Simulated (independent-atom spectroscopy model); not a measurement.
**Ba₃AlN₃: microprobe k-ratios**

Material: Ba₃AlN₃, density 4.678 g/cm³ (from a DFT-relaxed cell). Simulated microprobe data: single-scattering Monte Carlo (8000 tracks, Dirac elastic cross sections, Joy-Luo stopping), k-ratios against notional pure-element standards, absorption on the way out, no fluorescence or Coster-Kronig feeding. H to Be give no line. Absorption of lines under 1 keV comes from tables that are poor there, so their k-ratios are uncertain by tens of per cent; lines near an edge of the matrix are ill-defined too.

Beam 10 keV at normal incidence, take-off angle 40°.

| line | mass share (%) | k-ratio | k / mass fraction | escaping fraction | mean depth (nm) |
| --- | --- | --- | --- | --- | --- |
| Ba Lα | 85.7 | 0.784 | 0.92 | 0.97 | 140 |
| Al Kα | 5.6 | 0.0449 | 0.80 | 0.60 | 200 |
| N Kα | 8.7 | 0.0793 | 0.91 | 0.47 | 220 |

Run: 0.64 s of CPU time on 1 thread of Intel(R) Xeon(R) Processor @ 2.60GHz (shared host), peak memory 0.87 GiB. The time includes the standards where they had not yet been cached.
